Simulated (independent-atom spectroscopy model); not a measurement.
Ba₂DyCu₃O₇: calculated X-ray and electron spectroscopy data

Density 6.883 g/cm³ (from a DFT-relaxed cell); formula mass 740 g/mol; mass fractions Ba 37.1 %, Dy 22.0 %, Cu 25.8 %, O 15.1 %.

**X-ray fluorescence.** Simulated primary fluorescence of a thick homogeneous sample (Sherman equation, xraylib cascade cross sections); no secondary enhancement or detector response. Only a fixed set of main lines is modelled (Kα, Kβ; from Sc Lℓ, Lη, Lα, Lβ1-4,6,15, Lγ1-3; from Gd Mα and Mβ, which are rough), and Siegbahn partners within 80 eV are merged at their weighted mean. Lines under 1 keV or 0.3 % are left out.

Conditions: 22.163 keV photons, incidence 45°, take-off 45° from the surface.

| energy (keV) | assignment | relative intensity | depth (μm) |
| --- | --- | --- | --- |
| 4.465 | Ba Lα1,2 | 7.8 | 3.1 |
| 4.827 | Ba Lβ1 | 5.6 | 3.7 |
| 4.897 | Ba Lβ3,4 | 3.9 | 3.8 |
| 5.157 | Ba Lβ2,15 | 1.7 | 4.3 |
| 5.531 | Ba Lγ1 | 0.76 | 3.1 |
| 5.743 | Dy Lℓ | 0.53 | 2.8 |
| 5.804 | Ba Lγ2,3 | 0.67 | 2.8 |
| 6.491 | Dy Lα1,2 | 15.1 | 3.4 |
| 7.204 | Dy Lβ4 | 3.0 | 4.3 |
| 7.248 | Dy Lβ1 | 12.4 | 4.4 |
| 7.370 | Dy Lβ3 | 4.4 | 4.5 |
| 7.636 | Dy Lβ2,15 | 3.7 | 4.9 |
| 8.041 | Cu Kα1,2 | 100.0 | 4.4 |
| 8.426 | Dy Lγ1 | 2.5 | 5.0 |
| 8.737 | Dy Lγ2,3 | 2.0 | 4.9 |
| 8.905 | Cu Kβ1,3 | 15.3 | 5.1 |

The depth is the 1/e sampling depth of each line in this geometry.

**Photoelectron survey.** Peak areas are calculated for a homogeneous solid (computed cross sections, dipole angular factors, TPP-2M paths, tabulated binding energies of the elements, no chemical shifts). The TPP-2M gap parameter is set to 0, which shortens the paths if the solid is an insulator. At this photon energy non-dipole terms are ignored and TPP-2M is extrapolated. Listed are full shells bound by more than 14 eV, with kinetic energy above 150 eV and area above 1 % of the strongest (a doublet is listed only if both partners pass the cuts on binding and kinetic energy, and then whole if its stronger partner passes 1 %); Auger lines and the 2s levels of N, O and F are left out, and shallow levels are bands in real solids.

Conditions: photon energy 9251.7 eV, 45° between source and analyser.

| binding energy (eV) | assignment | relative intensity |
| --- | --- | --- |
| 26.3 | Dy 5p | 1.3 |
| 75.1 | Cu 3p3/2 | 1.9 |
| 77.3 | Cu 3p1/2 | 1.0 |
| 89.9 | Ba 4d5/2 | 2.0 |
| 92.6 | Ba 4d3/2 | 1.4 |
| 122.5 | Cu 3s | 3.6 |
| 153.6 | Dy 4d | 5.1 |
| 178.6 | Ba 4p3/2 | 6.5 |
| 192.0 | Ba 4p1/2 | 3.8 |
| 253.5 | Ba 4s | 4.7 |
| 293.2 | Dy 4p3/2 | 6.3 |
| 333.5 | Dy 4p1/2 | 3.8 |
| 414.2 | Dy 4s | 3.8 |
| 532.0 | O 1s | 5.7 |
| 780.5 | Ba 3d5/2 | 10.0 |
| 795.7 | Ba 3d3/2 | 7.2 |
| 932.7 | Cu 2p3/2 | 13.5 |
| 952.3 | Cu 2p1/2 | 7.4 |
| 1063.0 | Ba 3p3/2 | 28.9 |
| 1096.7 | Cu 2s | 22.9 |
| 1137.0 | Ba 3p1/2 | 17.0 |
| 1292.0 | Dy 3d5/2 | 13.5 |
| 1293.0 | Ba 3s | 18.2 |
| 1333.0 | Dy 3d3/2 | 9.9 |
| 1676.0 | Dy 3p3/2 | 25.4 |
| 1842.0 | Dy 3p1/2 | 14.9 |
| 2047.0 | Dy 3s | 12.9 |
| 5247.0 | Ba 2p3/2 | 100.0 |
| 5624.0 | Ba 2p1/2 | 55.4 |
| 5989.0 | Ba 2s | 39.8 |
| 7790.0 | Dy 2p3/2 | 43.7 |
| 8581.0 | Dy 2p1/2 | 15.0 |
| 8979.0 | Cu 1s | 24.1 |
| 9046.0 | Dy 2s | 3.7 |

**Photon attenuation.** Calculated by the mixture rule from the Elam, Ravel and Sieber tables (narrow beam).

```tsv
hν (keV)	μ/ρ (cm²/g)	half-value layer (mm)	photo (%)	coherent (%)	incoherent (%)
10	189.4	0.00532	98.7	1.2	0.0
20	30.21	0.0333	96.2	3.5	0.3
21.5	24.85	0.0405	95.7	3.9	0.4
30	10.12	0.0995	92.9	6.0	1.1
59.54	6.494	0.155	94.9	3.3	1.9
90.1	2.216	0.454	89.9	4.8	5.4
140.5	0.7328	1.37	78.3	6.5	15.1
154	0.5927	1.70	74.8	6.8	18.4
300	0.1714	5.87	40.5	6.9	52.7
511	0.09577	10.5	18.2	4.4	77.4
```
